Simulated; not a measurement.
SiSe₂ (SiS2 type, space group Ibam)

```xyz
6
Lattice="-3.3074 5.6346 2.9663 3.3074 -5.6346 2.9663 3.3074 5.6346 -2.9663" Properties=species:S:1:pos:R:3 pbc="T T T"
Se     2.0562     4.3967     0.0000
Se    -2.0562     4.3967     2.9663
Se     5.3636     1.2379     0.0000
Se     1.2513     1.2379     2.9663
Si     0.0000     0.0000     1.4831
Si     0.0000     0.0000     4.4494
```

In each cell atom 4 (Se, nearest neighbour Si at 2.302 Å; its periodic images, 5.9 Å or more away, move with it) moves by s·(1.000, 0.000, 0.000) (along Cartesian x), the rest being held.

All values below come from PBE (plane waves to 420 eV, PAW, scalar-relativistic). k mesh 6×6×6 (Γ-centred), Fermi-Dirac smearing 0.05 eV. Energies are smeared free energies. SiSe2 was relaxed with its symmetry unable to fall. SiSe2 crystallises in this structure type, whose chains are held together largely by dispersion; PBE lacks it, so the relaxed cell is larger than the measured one. The zero of ΔE is the undisplaced structure.

```
s (Å)   ΔE (meV/cell)
------  -------------
-0.230          223.0
-0.184          142.0
-0.138           79.4
-0.092       withheld
-0.046            8.7
0.000             0.0
0.046             8.4
0.092            33.3
0.138            73.9
0.184           129.3
0.230           198.7
```

Problem. Fit a polynomial form (powers 2, 3, 4) to the given rows and predict ΔE at s = -0.092.

Solution. Least squares on the 10 given rows: ΔE = (4044)·s² + (-1005)·s³ + (-1109)·s⁴, in meV/cell with s in Å; root-mean-square residual 0.08 meV/cell. At -0.092 the fit gives 34.9 meV/cell; the calculation gives 35.0 meV/cell, so the interpolation is off by -0.1 (-0.3 %). The quadratic term alone would give 34.2 meV/cell.

(For displaced atoms, the force is minus the slope of the energy, and its curvature is a force constant, which sets phonon frequencies.)
